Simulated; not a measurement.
From formation energies to a reaction energy: ZnCd2Se3

Method: DFT PBE, scalar-relativistic, plane waves, PAW. All cells share a 420 eV cutoff and Γ-centred k meshes spaced at most about 0.3 Å⁻¹ (about 0.25 or finer for metals, 2π included). No spin polarisation.

The zero of energy is the elements' standard structures at the same level; no fitted shifts are applied.

Temperature and zero-point effects are left out. No dispersion correction is applied, so the spacing and binding between layers, chains or molecules are poorly described (ZnCd2Se3 P-4m2). The reference form of Se is held partly by dispersion forces, which this level lacks.

A trial structure of ZnCd2Se3 (reached from: Ti2CuSb3 type (P-4m2); relaxed: space group P-4m2 (No. 115), a = 3.805 Å, c = 11.767 Å) has a formation energy of -0.288 eV/atom. At its composition the lowest mixture among the elements and 9 reference phases computed alike (others may be missing) consists of these:

```json
{"phase": "CdSe (F-43m)", "source": "Materials Project", "ΔE_f (eV/atom)": "-0.633"}
{"phase": "ZnSe (F-43m)", "source": "Materials Project", "ΔE_f (eV/atom)": "-0.713"}
```

Question: Write the balanced decomposition and find its energy per atom, per formula unit and per mole of formula units.

Answer: Balancing Zn, Cd and Se gives ZnCd2Se3 → 2 CdSe + ZnSe. The left side holds 6 atoms, and the products take 4/6 (CdSe) and 2/6 (ZnSe) of them. The mixture therefore lies at 4/6 × (-0.633) + 2/6 × (-0.713) = -0.660 eV/atom. The reaction energy is -0.660 − (-0.288) = -0.372 eV/atom. Times 6 atoms that is -2.232 eV per ZnCd2Se3, and times 96.485 it is -215 kJ per mole of ZnCd2Se3. Decomposition is downhill, so the trial structure is unstable against this mixture.
